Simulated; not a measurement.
## Is this RbBaSr stable against decomposition?

Level of theory: DFT PBE, scalar-relativistic, plane waves, PAW. All cells share a 420 eV cutoff and Γ-centred k meshes spaced at most about 0.3 Å⁻¹ (about 0.25 or finer for metals, 2π included). No spin polarisation.

The zero of energy is the elements' standard structures at the same level; no fitted shifts are applied.

All energies are static (0 K, no zero-point motion).

The competitors are the elements and 8 reference phases of this chemical system (from databases or known types: Ba3Sr, BaSr, BaSr3, BaSr4, Rb3Ba, Rb3Sr, RbBa3, RbSr3), relaxed at the same level; other known phases may be missing.

The candidate was reached from: Janus sheet of the SiTe2 type. Only a and b repeat, and vacuum parts the sheet from its images along c.

```
CELL_PARAMETERS angstrom
4.46934 0.00000 0.00000
-2.23467 3.87056 0.00000
0.00000 0.00000 39.49273
ATOMIC_POSITIONS crystal
Rb 0.00000 0.00000 0.25562
Ba 0.66667 0.33333 0.15400
Sr 0.33333 0.66667 0.35305
```

**Question.** Where does it stand against these competitors?

**Answer.** Not stable. Its formation energy is 0.323 eV/atom. The lowest competing mixture at this composition is this:

```tsv
phase	space group	source	share of atoms	ΔE_f (eV/atom)
Rb	-	element	0.3333	-0.0019
Ba	-	element	0.3333	-0.0014
Sr	-	element	0.3333	0.000
```

The lowest database cells of Rb (-0.0019) and Ba (-0.0014) lie slightly below the reference, hence the non-zero entries.

The mixture lies at -0.001 eV/atom, and the candidate lies 0.32 eV/atom above it. The rivals are bulk phases, so the margin includes the cost of making a free sheet.
